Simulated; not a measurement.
**S-33 NMR of the central transition in MoS2**

Cell: a COD entry, ions relaxed with PBE at fixed cell.

```cif
data_MoS2
_symmetry_space_group_name_H-M 'P6_3/mmc'
_symmetry_Int_Tables_number 194
_cell_length_a 3.1690
_cell_length_b 3.1690
_cell_length_c 12.3240
_cell_angle_alpha 90.000
_cell_angle_beta 90.000
_cell_angle_gamma 120.000
loop_
_atom_site_label
_atom_site_type_symbol
_atom_site_symmetry_multiplicity
_atom_site_Wyckoff_symbol
_atom_site_fract_x
_atom_site_fract_y
_atom_site_fract_z
Mo Mo 2 c 0.3333 0.6667 0.2500
S S 4 f 0.3333 0.6667 0.6233
```

One atom of each set is listed.

All values are calculated (DFT, PBE, plane waves and PAW, scalar-relativistic, collinear spin, 420 eV cutoff, Γ-centred 11×11×3 k-points, Fermi–Dirac smearing 0.02 eV), not measured. Start moments as typed (μB): 2 on each Mo, none on the rest.

S-33 has I = 3/2 and Q = -69.40 mb (Pyykkö 2018); at 11.7 T its Larmor frequency is ν₀ = 38.3 MHz. Only the quadrupole interaction is simulated: positions count from each site's isotropic chemical shift, and shift anisotropy, dipolar and J coupling are left out.

Problem. Give C_Q, η, the quadrupolar product P_Q = |C_Q|(1 + η²/3)^½, the second-order isotropic shift and the breadth of the pattern (static powder) for each S site.

Solution. 

```json
{"site": "S", "first shell": "3 Mo at 2.41 Å", "C_Q (MHz)": "8.90", "η": "0.00", "P_Q (MHz)": "8.90", "δ_QIS (ppm)": "-1350", "breadth (kHz)": "269"}
```

δ_QIS = −(ν_Q²/30ν₀²)[I(I+1) − 3/4](1 + η²/3) × 10⁶ ppm with ν_Q = 3|C_Q|/[2I(2I−1)]; it falls as 1/B₀² in ppm, and the breadth as 1/B₀ in kHz.

An axis of threefold or higher order runs through S, so V_zz lies along it and η is zero.

Without spin–orbit coupling (the program notes it for Mo) the gradients can shift by some per cent, and by up to a factor of two, as the program warns. The start moments die out, and the run ends without spin.

The relaxation (3 steps) took 6.4 s of wall time (22 s of CPU time) and 0.64 GiB at its peak, on 4 threads of AMD EPYC 9R45 96-Core Processor (Zen 5) (x86_64; 48 cores open to the job, memory cap 10.0 GiB, no GPU), a shared host with a load of 0.7 a core.
